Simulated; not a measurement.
SiC with Nb replacing Si: gradients before and after relaxing the atoms

Start: a supercell of SiC (zinc blende type, F-43m) built from a COD entry, with all atoms left at the host's positions.

```cif
data_NbSi26C27
_symmetry_space_group_name_H-M 'F-43m'
_symmetry_Int_Tables_number 216
_cell_length_a 13.0740
_cell_length_b 13.0740
_cell_length_c 13.0740
_cell_angle_alpha 90.000
_cell_angle_beta 90.000
_cell_angle_gamma 90.000
loop_
_atom_site_label
_atom_site_type_symbol
_atom_site_symmetry_multiplicity
_atom_site_Wyckoff_symbol
_atom_site_fract_x
_atom_site_fract_y
_atom_site_fract_z
Nb Nb 4 a 0.0000 0.0000 0.0000
Si2 Si 48 h 0.1667 0.0000 0.1667
Si5 Si 16 e 0.3333 0.8333 0.1667
Si9 Si 16 e 0.6667 0.6667 0.3333
Si15 Si 24 f 0.5000 0.6667 0.5000
C28 C 16 e 0.0833 0.9167 0.0833
C29 C 24 g 0.2500 0.9167 0.2500
C33 C 48 h 0.5833 0.7500 0.4167
C41 C 16 e 0.4167 0.5833 0.4167
C54 C 4 c 0.7500 0.2500 0.7500
```

One atom of each set is listed; the run and its k-mesh use a cell of 54 atoms with edges of 9.24, 9.24, 9.24 Å.

All values are calculated (DFT, PBE, plane waves and PAW, scalar-relativistic, collinear spin, 420 eV cutoff, Γ-centred 3×3×3 k-points, Fermi–Dirac smearing 0.01 eV), not measured. Start moments as typed (μB): 1 on each Nb, none on the rest.

The largest force at the start is 4.6 eV/Å. Relaxing the ions at fixed cell moves them by 0.138 Å at most (atom 28, C) and 0.040 Å rms.

```
site  moved (Å)              first shell before               first shell after  V_zz before (10²¹ V/m²)  η before
  Nb      0.000                   4 C at 1.89 Å                   4 C at 2.03 Å                     0.00         –
 Si2      0.030                   4 C at 1.89 Å              4 C at 1.87–1.88 Å                     1.41      0.04
 Si5      0.004                   4 C at 1.89 Å              4 C at 1.88–1.89 Å                   -0.100      0.00
 Si9      0.000                   4 C at 1.89 Å                   4 C at 1.89 Å                    -0.18      0.00
Si15      0.003                   4 C at 1.89 Å                   4 C at 1.89 Å                    -0.11      0.12
 C28      0.138  1 Nb at 1.89 Å, 3 Si at 1.89 Å  3 Si at 1.87 Å, 1 Nb at 2.03 Å                    -1.54      0.00
 C29      0.003                  4 Si at 1.89 Å             4 Si at 1.87–1.89 Å                     0.33      0.26
 C33      0.002                  4 Si at 1.89 Å             4 Si at 1.88–1.89 Å                    -0.14      0.01
 C41      0.001                  4 Si at 1.89 Å             4 Si at 1.88–1.89 Å                   -0.020      0.00
```

Problem. How do the gradients change?

Solution. 

```
site  V_zz after  η after  change of V_zz
  Nb        0.00        –            0.00
 Si2        1.17     0.66           -0.24
 Si5       -0.14     0.00           -0.04
 Si9       -0.15     0.00           +0.03
Si15       -0.13     0.29           -0.02
 C28       -1.32     0.00           +0.22
 C29        0.11     0.94               –
 C33       0.068     0.91               –
 C41      -0.023     0.00            0.00
```

The largest change of V_zz along a kept axis is on Si2, from 1.41 to 1.17. Where |V_zz| stays above 0.1 and the axes keep their order, η moves most on Si2, from 0.04 to 0.66. On C29, C33 the largest principal value lies along another axis in the second run, so the two V_zz can't be compared directly. Other sites without a gradient aren't listed.

The defect repeats with the cell of 54 atoms, so it feels its images: sites between two images don't show the values beside a lone defect, and zeros or small values of η there can come from the images' arrangement. The defect cell has no gap above 0.1 eV on its mesh, so the values can hang on the smearing and the k-mesh. Without spin–orbit coupling (the program notes it for Nb) the gradients can shift by some per cent, and by up to a factor of two, as the program warns. The run lost most of its start moments on Nb; a state with other moments may lie lower.
Before: The cell keeps the host's lattice, where the PBE pressure is 7 GPa. The neighbours have not yet relaxed around the defect (largest force 4.6 eV/Å), so the values at and beside it are those of a strained start, not of the defect in a real crystal.
After: The relaxation keeps the site symmetry -43m of the start, so the impurity can't leave its site; a distortion that would localise the partly filled state isn't explored. The cell keeps the host's lattice, where the PBE pressure is 6 GPa.

Cost: of two timed runs behind this (inputs of 54 atoms), the shorter took 3.7 min of wall time and the longer 10 min, on one thread of Arm Neoverse V2. Launch command: `dft run input.yaml --threads 1 --pin off --max-ram 3072MiB --backend cpu --events-out ev --progress --plain --runs-dir out`. The machines were shared with other jobs. The program was a development build.
